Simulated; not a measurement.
In the unnamed program at the PBEsol level (PAW), NbIr$_{3}$ in the Cu3Au type structure (Pm-3m) relaxes to a = 3.881 Å. Ir has 12 nearest neighbours from 2.74 Å (cuboctahedral). Its formation energy from the elements is -0.62 eV/atom, with no fitted shifts.

Electronic character: metallic (no gap). Gap from PBEsol with spin–orbit coupling: none (metallic).

An equation-of-state fit gives a bulk modulus of 345 GPa. The relaxed-ion elastic constants in GPa are C11 = 569, C12 = 233, C44 = 270. The elastic constants imply a Debye temperature near 463 K. Bader charges are Nb +1.54, Ir -0.51 e.

The workflow started from an entry of the Crystallography Open Database (COD). Its standing as an ambient phase is unchecked. The cell was relaxed with PBEsol under the symmetry of its start; whether a distortion lowers the energy is not shown. The run is not spin-polarised. As this level gives no gap, shear constants depend on the k-mesh and smearing (Fermi–Dirac, 0.1 eV here). The references are the lowest solids computed at this level, not always the standard phases. Spin–orbit coupling is left out wherever it is not named.

Potentials: the later of the program's two PAW sets.
